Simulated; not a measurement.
A generated cell, not matched to a known phase here, of SrVHO₂: P4/mmm (No. 123), tP5; a = b = 3.8681 Å, c = 3.6275 Å, α = β = γ = 90.00°; Sr 1d (0.500, 0.500, 0.500); V 1a (0.000, 0.000, 0.000); O 2f (0.000, 0.500, 0.000); H 1b (0.000, 0.000, 0.500). Level of theory: PBEsol (plane waves to 420 eV, PAW, scalar-relativistic). Element references, the lowest calculated here: Sr (Fm-3m), V (Im-3m), H (Pa-3, a generated molecular cell), O (C2/m, ferromagnetic, forced by one molecule a cell; α-O2 is antiferromagnetic); gases are represented by their molecular solids.

Task: What is the computed formation energy of this P4/mmm form of SrVHO2 from the elements (PBEsol)?

Result: -2.06 eV/atom.

A lower structure of this composition may exist, and whether it forms at all is not checked here.

Static energies, no anion corrections, no zero-point energy. Values are rounded to 0.01 eV/atom. Not shown to be the ambient phase of their composition (a lower form may be missing, and a cell relaxed within its start's symmetry can be a saddle point): SrVHO2 (P4/mmm). Spin states reached: SrVHO2 antiferromagnetic (neighbouring V moments antiparallel along all three axes), O ferromagnetic, Sr, V and H non-magnetic; non-magnetic ones ran without spin or lost their moments; spin orders were not searched systematically. No Hubbard U is applied.
